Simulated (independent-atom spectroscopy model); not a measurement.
# Simulated characterisation of SmCo₃B₂

Density 8.553 g/cm³ (from a cell in the Crystallography Open Database); formula mass 349 g/mol; mass fractions Sm 43.1 %, Co 50.7 %, B 6.2 %.

**X-ray optical constants.** Calculated from Henke scattering factors for independent atoms, n = 1 − δ + iβ; rough below about 100 eV and near edges. The attenuation length counts photoabsorption alone, and no critical angle is given where β exceeds 0.3 δ.

| hν (eV) | δ | β | attenuation length (μm) | critical angle (°) |
| --- | --- | --- | --- | --- |
| 91.84 | 5.154e-02 | 4.149e-02 | 0.0259 | – |
| 277 | 1.125e-02 | 4.703e-03 | 0.0757 | – |
| 278 | 1.118e-02 | 4.658e-03 | 0.0762 | – |
| 465 | 4.288e-03 | 1.218e-03 | 0.174 | 5.31 |
| 524.9 | 3.348e-03 | 8.696e-04 | 0.216 | 4.69 |
| 676.8 | 1.844e-03 | 4.215e-04 | 0.346 | 3.48 |
| 1020 | 9.425e-04 | 4.695e-04 | 0.206 | – |
| 1486.7 | 5.975e-04 | 2.523e-04 | 0.263 | – |
| 2293.2 | 2.844e-04 | 6.118e-05 | 0.703 | 1.37 |
| 3320 | 1.366e-04 | 1.652e-05 | 1.80 | 0.947 |
| 17479.3 | 5.137e-06 | 2.200e-07 | 25.7 | 0.184 |

The total electron density is 2.26 per Å³.

**Photoelectron survey.** Simulated survey. Each area is atoms × Dirac-Hartree-Slater cross section × dipole angular factor (unpolarised light) × TPP-2M mean free path, with flat transmission and tabulated elemental binding energies, so there are no chemical shifts. The TPP-2M gap parameter is set to 0, which shortens the paths if the solid is an insulator. Listed are full shells bound by more than 14 eV, with kinetic energy above 150 eV and area above 1 % of the strongest (a doublet is listed only if both partners pass the cuts on binding and kinetic energy, and then whole if its stronger partner passes 1 %); Auger lines and the 2s levels of N, O and F are left out, and shallow levels are bands in real solids.

Conditions: photon energy 1253.6 eV, 60° between source and analyser.

Peaks as binding energy (eV) (assignment, relative intensity): 21.3 (Sm 5p, 3.5), 37.4 (Sm 5s, 1.2), 58.9 (Co 3p3/2, 19.5), 59.9 (Co 3p1/2, 10.0), 101.0 (Co 3s, 11.4), 129.0 (Sm 4d, 42.1), 188.0 (B 1s, 5.0), 247.4 (Sm 4p3/2, 14.2), 265.6 (Sm 4p1/2, 6.3), 347.2 (Sm 4s, 5.3), 778.1 (Co 2p3/2, 100.0), 793.2 (Co 2p1/2, 50.4), 925.1 (Co 2s, 27.5).

**Electron mean free paths.** Computed with TPP-2M (inelastic) and free-atom Dirac partial waves (elastic, transport); the effective attenuation length for overlayers is L = λ(1 − 0.738 ω) with albedo ω = λ/(λ + λ_tr). The TPP-2M gap parameter is set to 0, which shortens the paths if the solid is an insulator. Both formulas are extrapolated above 2 keV.

TPP-2M valence count per formula unit: 42; free-electron plasmon energy 29.2 eV.

```
energy (eV)  inelastic λ (nm)  elastic (nm)  transport (nm)  albedo  attenuation length (nm)
        200             0.565         0.298           0.914   0.382                    0.406
        206             0.573         0.303           0.933   0.381                    0.412
        500             0.973         0.484            1.90   0.339                    0.730
        700              1.23         0.584            2.71   0.312                    0.946
       1000              1.59         0.716            4.12   0.279                     1.27
       1200              1.83         0.796            5.19   0.261                     1.48
       4170              4.90          1.71            28.7   0.146                     4.37
       5000              5.69          1.92            37.3   0.132                     5.13
```
